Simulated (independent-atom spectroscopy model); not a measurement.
**Electron backscattering and penetration of La₂TeI₂**

Material: La₂TeI₂, density 5.458 g/cm³ (from a DFT-relaxed cell). Monte Carlo simulation with 6000 electron tracks, free-atom Dirac elastic cross sections and the Joy-Luo stopping power; no straggling, secondaries or channelling.

Beam tilt 0° from the normal.

```
beam (keV)  backscatter coefficient  mean exit energy / beam energy  depth holding 99 % of tracks (nm)  median deposition depth (nm)  radius holding 90 % of exits (nm)
         3                     0.41                            0.74                                100                            30                                 49
         7                     0.40                            0.74                                350                           100                                180
        10                     0.41                            0.74                                600                           180                                320
```

Run: 0.85 s of CPU time on 1 thread of Intel(R) Xeon(R) Processor @ 2.60GHz (shared host), peak memory 0.87 GiB.
